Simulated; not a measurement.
# Stress against strain in La$_{3}$In

```xyz
4
Lattice="5.0854 0.0000 0.0000 0.0000 5.0854 0.0000 0.0000 0.0000 5.0854" Properties=species:S:1:pos:R:3 pbc="T T T"
La    0.0000    2.5427    2.5427
La    2.5427    0.0000    2.5427
La    2.5427    2.5427    0.0000
In    0.0000    0.0000    0.0000
```

Atom numbers follow the list: La1, La2, La3, In4.

The cell comes from COD entry 1538828, which wasn't checked; take it as a given geometry.

Spin–orbit coupling is left out, though it moves levels of the heavy atoms by tenths of an eV or more.

Level of theory: DFT, PBEsol, all-electron LAPW, scalar-relativistic.

The runs use a Γ-centred 7×7×7 k mesh, Fermi–Dirac smearing of 0.05 eV, basis error target 1 meV/atom, no spin polarisation.

The strain is applied along the Cartesian axes of the cell as listed (the other components stay zero). Fractional coordinates are held (clamped ions).

σ is the change of stress from the unstrained cell, whose pressure is -2.63 GPa (positive in compression); in σ tension is positive, so slopes are stress–strain coefficients at that pressure. In a metal the k mesh adds noise.

Only quantities that a quadratic follows smoothly over the whole series are listed; rougher ones are left out.

```
εxx = εyy  σzz (GPa)  σxx (GPa)
  -0.0200      -1.06      -1.64
  -0.0100      -0.51      -0.78
   0.0000       0.00       0.00
   0.0200       0.87       1.37
```

Q: Fit the series and read off the stiffness at zero strain.

A: Least-squares fits y = p0 + p1 x + p2 x² to the rows give σzz (GPa): p1 = 48.3, p2 = -230; σxx (GPa): p1 = 75.2, p2 = -340. So 2 C12 = 48 GPa and C11 + C12 = 75 GPa.

Q: One run, at εxx = εyy = 0.0100, is withheld. Predict its row.

A: The fits give 0.46, 0.72; the run gave 0.46, 0.71.

Time and hardware: 5 timed runs behind this (inputs of 4 atoms) took 23 to 74 s of wall time each (median 23 s), on one thread of AMD EPYC 9R45 (Zen 5) or Arm Neoverse V1. Launch command: `dft run input.yaml --threads 1 --pin off --max-ram 4096MiB --backend cpu --events-out ev --progress --plain --runs-dir out`. The hosts were shared, and the program was a development build.
